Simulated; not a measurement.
The relaxed structure here is a generated cell of NbP: the first start was made by placing the elements on the sites of a structure type, and the end was not matched to a known phase here, so it may be hypothetical.

A relaxed structure of NbP. Space group Pnma (No. 62). Calculation: r2SCAN (plane waves to 500 eV, PAW, scalar-relativistic).

```xyz
8
Lattice="5.9699 0.0000 0.0000 0.0000 4.3345 0.0000 0.0000 0.0000 4.6887" Properties=species:S:1:pos:R:3 pbc="T T T"
Nb     1.0978     1.0836     0.7069
Nb     1.8871     3.2509     3.0513
Nb     4.8720     3.2509     3.9818
Nb     4.0828     1.0836     1.6374
P      0.2381     1.0836     3.0943
P      2.7469     3.2509     0.7500
P      5.7318     3.2509     1.5944
P      3.2230     1.0836     3.9387
```

```json
{
 "volume_per_atom": "15.17 Å³",
 "band_gap": "no gap (metallic)",
 "Density of states at the Fermi level": "about 0.38 states/eV/atom (0.05 eV Fermi–Dirac broadening, 8×11×10 k-mesh)",
 "shortest_distances": "Nb–P 2.46 Å; P–P 2.68 Å; Nb–Nb 3.13 Å",
 "k-mesh": "8×11×10"
}
```

Band energies at high-symmetry points (eV from the Fermi level; labels of this space group; no spin-orbit coupling), from −5 eV up to 1.7 eV:

| point | energies |
|---|---|
| Γ | -4.36 -4.24 -3.10 -2.99 -2.74 -2.11 -1.90 -1.88 -1.31 0.01 0.26 0.52 0.53 0.59 |
| X | -4.22 -4.22 -3.57 -3.57 -3.31 -3.31 -3.05 -3.05 -0.84 -0.84 -0.79 -0.79 1.03 1.03 1.14 1.14 |
| S | -4.21 -4.21 -4.21 -4.21 -3.30 -3.30 -3.30 -3.30 -0.75 -0.75 -0.75 -0.75 |
| Y | -4.75 -4.75 -3.65 -3.65 -2.81 -2.81 -2.61 -2.61 -1.22 -1.22 -0.33 -0.33 1.15 1.15 |
| Z | -3.82 -3.82 -3.29 -3.29 -2.25 -2.25 -0.69 -0.69 -0.45 -0.45 -0.16 -0.16 1.52 1.52 |
| U | -4.82 -4.82 -3.94 -3.94 -3.48 -3.48 -3.38 -3.38 -1.09 -1.09 -0.54 -0.54 0.65 0.65 1.22 1.22 1.66 1.66 |
| R | -3.78 -3.78 -3.78 -3.78 -3.02 -3.02 -3.02 -3.02 -0.97 -0.97 -0.97 -0.97 1.24 1.24 1.24 1.24 |
| T | -3.51 -3.51 -2.64 -2.64 -1.67 -1.67 -1.46 -1.46 -0.44 -0.44 0.01 0.01 0.50 0.50 |

No spin polarisation in the result.

The run could not lose the symmetry of its start: the end is stationary, and may be a saddle point rather than a minimum.
